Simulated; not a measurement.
## ThB2O5: a ladder of calculations

Cell of run 1: an entry of the Crystallography Open Database (COD), taken as it stands.

Space group P2_1/m (No. 11); a = 4.2535, b = 6.8733, c = 6.3242 Å, β = 106.32°.

| site | Wyckoff | site symmetry | x | y | z |
| --- | --- | --- | --- | --- | --- |
| Th | 2e | m | 0.1618 | 0.2500 | 0.4129 |
| B3 | 2e | m | 0.8200 | 0.2500 | 0.7765 |
| B5 | 2e | m | 0.3990 | 0.2500 | 0.0065 |
| O7 | 2e | m | 0.0704 | 0.2500 | 0.9922 |
| O9 | 2e | m | 0.5992 | 0.2500 | 0.2151 |
| O11 | 4f | 1 | 0.8394 | 0.0811 | 0.6420 |
| O15 | 2e | m | 0.4918 | 0.2500 | 0.8120 |

One atom of each set is listed.

Relaxed positions (PBE, cell held):

Th (0.1573, 0.2500, 0.4113)
B3 (0.8203, 0.2500, 0.7761)
B5 (0.3994, 0.2500, 0.0056)
O7 (0.0691, 0.2500, 0.9923)
O9 (0.5990, 0.2500, 0.2147)
O11 (0.8422, 0.0801, 0.6417)
O15 (0.4892, 0.2500, 0.8136)

All runs are DFT with the program (plane waves and PAW, scalar-relativistic unless spin–orbit coupling is named, Γ-centred meshes, Fermi–Dirac smearing where given) in this cell.

Run 1: PBE, atoms as given; 420 eV, 5×3×4 k-points, smearing 0.02 eV.
Run 2: PBE, atoms relaxed; 420 eV, 5×3×4 k-points, smearing 0.02 eV.
Run 3: r2SCAN, at the relaxed atoms; 500 eV, 5×3×4 k-points, smearing 0.02 eV.

```
run   Th V_zz (η)  O9 V_zz (η)  O15 V_zz (η)
  1  -28.6 (0.92)  4.88 (0.58)   8.43 (0.37)
  2  -30.6 (0.91)  4.92 (0.57)   8.33 (0.31)
  3             ?            ?             ?
```

V_zz in 10²¹ V/m²; 3 of the 7 sets of like atoms are followed.

(1) Estimate the row of run 3.

## Answers

(1) Th: -31.3 (0.93); O9: 5.00 (0.65); O15: 8.36 (0.28). It lies nearest to run 2, from whose tensors on these sites it differs by 1.01 at most (largest principal value of the difference, on Th). Taken one at a time, the positions of the atoms (as given or relaxed) move the tensors on these sites by up to 2.02 (largest principal value of the change, on Th), the functional (r2SCAN with its higher cutoff) by 1.01 (Th).

Leaving out spin–orbit coupling shifts gradients on Th by tens of per cent. In runs 1, 3 the atoms aren't at the calculated equilibrium (largest force 1.1, 0.33 eV/Å).

Run times: 3 timed runs behind this (inputs of 16 atoms) took 9.6 to 31 s of wall time each, on one thread of AMD EPYC 9R45 (Zen 5). Launch command: `dft run input.yaml --threads 1 --pin off --max-ram 3072MiB --backend cpu --events-out ev --progress --plain --runs-dir out`. The hosts were shared, and the program was a development build.
